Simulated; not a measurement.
B$_{6}$P:
```
CELL_PARAMETERS angstrom
      2.98484     1.72330     3.92948
     -2.98484     1.72330     3.92948
      0.00000    -3.44660     3.92948
ATOMIC_POSITIONS crystal
  B  0.18383 0.71754 0.18383
  B  0.81617 0.28246 0.81617
  B  0.18383 0.18383 0.71754
  B  0.81617 0.81617 0.28246
  B  0.71754 0.18383 0.18383
  B  0.28246 0.81617 0.81617
  B  0.01324 0.32623 0.01324
  B  0.98676 0.67377 0.98676
  B  0.01324 0.01324 0.32623
  B  0.98676 0.98676 0.67377
  B  0.32623 0.01324 0.01324
  B  0.67377 0.98676 0.98676
  P  0.40505 0.40505 0.40505
  P  0.59495 0.59495 0.59495
```

Relaxed with PBEsol. Independent-particle spectrum: no excitons, no local fields, no scissors shift; 0.1 eV broadening; ε₁ of the summed bands alone.

Q: Tabulate the dielectric function from DFT-PBEsol with PAW potentials.

A: 

```
E (eV)  ε₁ xx  ε₂ xx  ε₁ zz  ε₂ zz
------  -----  -----  -----  -----
0.0      8.01   0.00   8.32   0.00
0.4      8.04   0.00   8.35   0.00
0.8      8.12   0.00   8.45   0.00
1.2      8.26   0.00   8.61   0.00
1.6      8.47   0.00   8.87   0.00
2.0      8.77   0.00   9.22   0.00
2.4      9.18   0.00   9.74   0.00
2.8      9.75   0.01  10.52   0.01
3.2     10.60   0.03  11.88   0.27
3.6     11.95   0.26  13.42   1.40
4.0     13.79   1.21  15.05   3.10
4.4     16.51   3.27  16.60   6.43
4.8     14.59   8.67  14.67  11.86
5.2     15.52   9.33  13.38   9.93
5.6     13.94  15.22   7.58  15.84
6.0      8.26  16.68   6.84  12.76
6.4      4.95  15.65   6.18  14.35
6.8      2.67  13.67   5.54  18.84
7.2      2.98  14.21  -4.19  15.81
7.6     -2.37  14.11  -4.32  10.37
8.0     -2.11  10.82  -2.27   7.92
8.4     -3.22  11.34  -2.93   8.36
8.8     -3.78   9.23  -2.32   6.95
9.2     -4.08   8.03  -2.75   6.74
9.6     -4.04   6.67  -2.10   5.58
10.0    -4.50   6.23  -2.50   7.23
10.4    -4.54   4.76  -3.85   5.58
10.8    -4.18   4.01  -3.69   4.72
11.2    -3.94   3.17  -3.35   3.73
11.6    -3.43   2.67  -3.43   3.42
12.0    -3.08   2.35  -3.29   2.77
```

With all bands, ε∞ without local fields is 8.08 (xx = yy), 8.39 (zz). DFPT, with local fields, gives 7.61 (xx = yy), 7.62 (zz).

Space group R-3m. The workflow started from a Materials Project entry (that database holds measured and hypothetical structures alike); the Crystallography Open Database copy checked does not list it. Its standing as an ambient phase is unchecked. The cell was relaxed with PBEsol under the symmetry of its start; phonons on a q-mesh show no instability.

Potentials: the later of the program's two PAW sets.
